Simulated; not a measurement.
TaS2 (CdI2 type)

```
TaS2
1.0
    3.32882     0.00000     0.00000
   -1.66441     2.88285     0.00000
    0.00000     0.00000     5.78549
Ta S
1 2
Direct
  0.00000   0.00000   0.00000
  0.33333   0.66667   0.26700
  0.66667   0.33333   0.73300
```

In this cell atom 3 (S, nearest neighbour Ta at 2.466 Å; its periodic images, 3.3 Å or more away, move with it) is moved by s along Cartesian [110], unit vector (0.707, 0.707, 0.000); all other atoms and the cell stay fixed.

Level of theory: PBE-D3(BJ) (plane waves to 420 eV, PAW, scalar-relativistic). k mesh 13×13×7 (Γ-centred), Fermi-Dirac smearing 0.05 eV. E stands for the smeared free energy. Stress and pressure are positive under compression. Left out: 2 of 11 points, with atoms too close for the PAW data. With partly filled bands, energies and forces of such displacements shift with the k mesh and the smearing. Spin-orbit coupling is left out, though Ta is heavy. TaS2 is run without spin polarisation. TaS2 was relaxed with its symmetry unable to fall. ΔE is measured from the undisplaced structure.

```
s (Å)      P (GPa)  ΔE (meV/cell)
------  ----------  -------------
-0.444  (withheld)     (withheld)
-0.296         2.9            321
-0.148         0.7     (withheld)
0.000          0.0              0
0.148          0.6     (withheld)
0.296          2.2            252
0.444          4.4            533
0.592   (withheld)            877
0.740          9.7           1232
```

Problem. Fill in the missing entries.

Solution. 
- -0.444, P (GPa): 6.8
- -0.444, ΔE (meV/cell): 769
- -0.148, ΔE (meV/cell): 75
- 0.148, ΔE (meV/cell): 67
- 0.592, P (GPa): 7.0

(For displaced atoms, the force is minus the slope of the energy, and its curvature is a force constant, which sets phonon frequencies.)
